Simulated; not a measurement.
A starting guess for ZnSnP₂:

```xyz
8
Lattice="-2.7914 2.7914 5.5011 2.7914 -2.7914 5.5011 2.7914 2.7914 -5.5011" Properties=species:S:1:pos:R:3 pbc="T T T"
Zn     0.0000     2.7914     2.7505
Zn     0.0000     0.0000     0.0000
Sn     2.7914     0.0000     2.7505
Sn     0.0000     0.0000     5.5011
P      1.3957     1.4370    -1.3753
P      1.3957     1.3544     4.1258
P      4.1458     1.3957     1.3753
P     -1.3544     1.3957     6.8763
```

Question: What pressure and largest force component does PBEsol in a plane-wave PAW code find here?

Answer: 6.2 GPa and 2.21 eV/Å.

Question: Cell and atoms are relaxed under the start's symmetry. What changes?

Answer: The volume grows by 4.0 % and the energy changes by -109 meV/atom; space group I-42d. Structure at the end of this relaxation, on a 6×6×6 k-mesh:
```xyz
8
Lattice="-2.8107 2.8107 5.6405 2.8107 -2.8107 5.6405 2.8107 2.8107 -5.6405" Properties=species:S:1:pos:R:3 pbc="T T T"
Zn     0.0000     2.8107     2.8203
Zn     0.0000     0.0000     0.0000
Sn     2.8107     0.0000     2.8203
Sn     0.0000     0.0000     5.6405
P      1.4053     1.2679    -1.4101
P      1.4053     1.5427     4.2304
P      4.3534     1.4053     1.4101
P     -1.5427     1.4053     7.0507
```

The PBEsol relaxation kept the symmetry of its start. Scalar-relativistic: spin–orbit coupling is off unless named, which matters more the heavier the elements.

Potentials: the later of the program's two PAW sets.
